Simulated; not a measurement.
RbCl:
```yaml
crystal:
  lattice:
    - [3.88706, 0.00000, 0.00000]
    - [0.00000, 3.88706, 0.00000]
    - [0.00000, 0.00000, 3.88706]
  atoms:
    - { symbol: Rb, position: [0.00000, 0.00000, 0.00000] }
    - { symbol: Cl, position: [0.50000, 0.50000, 0.50000] }
```

x, y and z are the axes in which the lattice vectors are written.

**Question.** Give the high-frequency dielectric tensor and the Born effective charge tensors of the independent atoms from DFPT, plane-wave PAW PBEsol.

**Answer.** 
ε∞:
```
2.75  0.00  0.00
0.00  2.75  0.00
0.00  0.00  2.75
```
Z* of atom 1 (Rb), rows: field, columns: displacement, in e:
```
1.24  0.00  0.00
0.00  1.24  0.00
0.00  0.00  1.24
```
Z* of atom 2 (Cl), rows: field, columns: displacement, in e:
```
-1.24   0.00   0.00
 0.00  -1.24   0.00
 0.00   0.00  -1.24
```

Static charges for comparison (Bader): Rb1 +0.83, Cl2 -0.83 e. Born charges measure polarisation by displacement and can exceed these by far.

Space group Pm-3m (CsCl type). The first step of the workflow began from a Materials Project structure, measured or hypothetical; the Crystallography Open Database files this formula in space group No. 221, but the cells were not matched. It is not the phase usual at ambient conditions (space group No. 225). The cell was relaxed with PBEsol under the symmetry of its start; whether a distortion lowers the energy is not shown. Spin–orbit coupling is left out wherever it is not named.

Potentials: the later of the program's two PAW sets.
